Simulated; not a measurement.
CsPbF₃ (cubic perovskite, space group No. 221) under volume change, PBEsol in a plane-wave PAW code, scaled uniformly.

| V (Å³/atom) | E − E(relaxed) (meV/atom) | P (GPa) | gap on the k-mesh (eV) |
|---|---|---|---|
| 20.313 | ___ | ___ | ___ |
| 20.983 | ___ | ___ | ___ |
| 21.652 | 3.0 | 1.46 | 2.48 |
| 22.322 | 0.0 | 0.00 | 2.62 |
| 22.991 | 2.7 | -1.23 | 2.75 |
| 23.661 | 10.0 | -2.26 | 2.86 |
| 24.331 | 21.3 | -3.12 | 2.96 |

Q: Complete the blanks.

A: 
- 20.983, E − E(relaxed) (meV/atom): 12.6
- 20.983, P (GPa): 3.20
- 20.983, gap on the k-mesh (eV): 2.32
- 20.313, E − E(relaxed) (meV/atom): 30.2
- 20.313, P (GPa): 5.27
- 20.313, gap on the k-mesh (eV): 2.15

Q: What does a third-order Birch–Murnaghan fit give for V₀, B₀ and B′?

A: V₀ = 22.32 Å³/atom, B₀ = 44.5 GPa, B′ = 4.8.

Q: How does the gap respond to pressure near equilibrium?

A: dE_g/d ln V ≈ 4.5 eV, so dE_g/dP = −(dE_g/d ln V)/B₀ ≈ -100 meV/GPa (for the gap sampled on this mesh).

Space group Pm-3m (cubic perovskite). The workflow started from a Materials Project entry (that database holds measured and hypothetical structures alike); the Crystallography Open Database files this formula in space group No. 221, but the cells were not matched. Its standing as an ambient phase is unchecked. Symmetry was held in the PBEsol relaxation; its stability against distortions is not shown here. Scalar-relativistic: spin–orbit coupling is off unless named, which matters more the heavier the elements.

Potentials: the later of the program's two PAW sets.
